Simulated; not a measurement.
Fields on a plane of LiTaO3 (LiNbO3 type, space group R3c)

```xyz
10
Lattice="2.5683 1.4828 4.6003 -2.5683 1.4828 4.6003 0.0000 -2.9656 4.6003" Properties=species:S:1:pos:R:3 pbc="T T T"
Li     0.0000     0.0000     9.7272
Li     0.0000     0.0000     2.8268
Ta     0.0000     0.0000    13.6334
Ta     0.0000     0.0000     6.7329
O     -0.6404     1.4369     8.0829
O      1.5646    -0.1638     8.0829
O     -0.9242    -1.2731     8.0829
O      1.0037     1.3190     5.7827
O      0.6404    -1.5287     5.7827
O     -1.6442     0.2097     5.7827
```

The slice is a (0001) plane (indices of the conventional cell) through the point (0.205, 0.205, 0.205) (fractional), spanned by u = [1 0 -1] and v = [-1 2 -1] in vectors of this cell: u (5.14 Å) and v (8.90 Å, at 90° to u). It covers one period; positions are fractions (u, v).

Atoms on it: Li at (0.00, 0.00); Li at (0.50, 0.50). Other atoms lie within 1 Å of the plane.

The numbers are results of r2SCAN (plane waves to 500 eV, PAW, scalar-relativistic), not measurements. k mesh 8×8×8. These are valence fields of a PAW run, semicore shells included where kept as valence: close to a nucleus they are smooth pseudo fields. LiTaO3 is run without spin polarisation. LiTaO3 was relaxed with its symmetry unable to fall. Spin-orbit coupling is left out, though Ta is heavy.

```
|#+    .-++=:.+|
|..::. .:--:.  |
|.-==-.  ..    |
|:=++=:       .|
|-+**=:. .:::..|
|==+=-. .:==---|
|**=-:  .-+*+=+|
|#*=:.  .=+*++*|
|**-:.  .-====+|
|=+=-.  ..::::-|
|=++=:.+#+. ..:|
|=**+-.#@#.   :|
|-++=:.+#+    .|
|:--:.  ..::. .|
| ..    .-==-. |
|      .:=++=: |
| .:::..-+**=:.|
|.:==---==+=-. |
|.-+*+=+**=-:  |
|.=+*++*#*=:.  |
|.-====+**-:.  |
|..::::-=+=-.  |
|#+. ..:=++=:.+|
|@#.   :=**+-.#|
```
Scale: ten equal steps from -1.33 (start of ' ') to 0.98 (end of '@'), in the order ' .:-=+*#%@'. Values: log₁₀ of the valence density in e/Å³. The map has 14 points along u (one character each, u = 0 at the left) and 24 along v (v = 0 in the bottom row). The scale is logarithmic, as a density can span decades between atoms and voids.

```
|x=    .#@@%+ +|
|  -=.  =##+.  |
|.*%%#:  ..    |
|-%@@%+.       |
|:#@@%+  :==:  |
|.:*%*: .*%%*..|
|#=.::  -%@@%.+|
|%#.    -%@@#:#|
|#=.    .*%%+.+|
|::==.    -=: .|
|+%@%+ +x=    .|
|%@@@* xxx    :|
|#@@%+ +x=    .|
|=##+.    -=.  |
| ..    .*%%#: |
|       -%@@%+.|
| :==:  :#@@%+ |
|.*%%*...:*%*: |
|-%@@%.+#=.::  |
|-%@@#:#%#.    |
|.*%%+.+#=.    |
|  -=: .::==.  |
|x=    .+%@%+ +|
|xx    :%@@@* x|
```
Scale: ten equal steps from 0.01 (start of ' ') to 0.82 (end of '@'), in the order ' .:-=+*#%@'. Values: electron localisation function (ELF). The map has 14 points along u (one character each, u = 0 at the left) and 24 along v (v = 0 in the bottom row). Points within 0.4 Å of a nucleus are blanked (x), as the pseudised field means little there.
